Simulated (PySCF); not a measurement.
A molecule has these computed properties:

| Item | Value |
|---|---|
| mean static polarisability (PBE/def2-TZVPD, PySCF; gas phase, geometry PBE0-D3(BJ)/def2-TZVPD) | 43.9 bohr³ |
| dipole moment (PBE/def2-TZVPD, PySCF; gas phase, geometry PBE0-D3(BJ)/def2-TZVPD) | 2.77 D |
| mean static polarisability (PBE0/def2-TZVPD, PySCF; gas phase, geometry PBE0-D3(BJ)/def2-TZVPD) | 63.1 bohr³ |
| dipole moment (PBE0/def2-TZVPD, PySCF; gas phase, geometry PBE0-D3(BJ)/def2-TZVPD) | 2.73 D |
| mean static polarisability (B3LYP/def2-TZVPD, PySCF; gas phase, geometry PBE0-D3(BJ)/def2-TZVPD) | 65.3 bohr³ |
| dipole moment (B3LYP/def2-TZVPD, PySCF; gas phase, geometry PBE0-D3(BJ)/def2-TZVPD) | 2.83 D |

Q: Identify it.
(A) C2H3AuN (SMILES C[N+]#[C-]->[Au], multiplicity 2)
(B) ClFSi (SMILES F[Si]Cl)
(C) CH6N+ (SMILES C[NH3+])
(D) NSi (SMILES N#[Si], multiplicity 2)

A: D, NSi (SMILES N#[Si], multiplicity 2). The others differ: C2H3AuN (SMILES C[N+]#[C-]->[Au], multiplicity 2) has dipole moment 5.61 D (PBE0/def2-TZVPD, PySCF; gas phase, geometry B3LYP-D3(BJ)/def2-SVP) and dipole moment 5.41 D (PBE/def2-TZVPD, PySCF; gas phase, geometry B3LYP-D3(BJ)/def2-SVP), both at a geometry that is not a minimum; CH6N+ (SMILES C[NH3+]) has mean static polarisability 20.0 bohr³ (PBE0/def2-TZVPD, PySCF; gas phase, geometry PBE0-D3(BJ)/def2-TZVP) and mean static polarisability 20.5 bohr³ (PBE/def2-TZVPD, PySCF; gas phase, geometry ωB97X-D3(BJ)/def2-TZVP); ClFSi (SMILES F[Si]Cl) has dipole moment 1.04 D (PBE0/def2-TZVPD, PySCF; gas phase, geometry PBE0-D3(BJ)/def2-TZVP) and mean static polarisability 43.6 bohr³ (PBE0/def2-TZVPD, PySCF; gas phase, geometry PBE0-D3(BJ)/def2-TZVP).
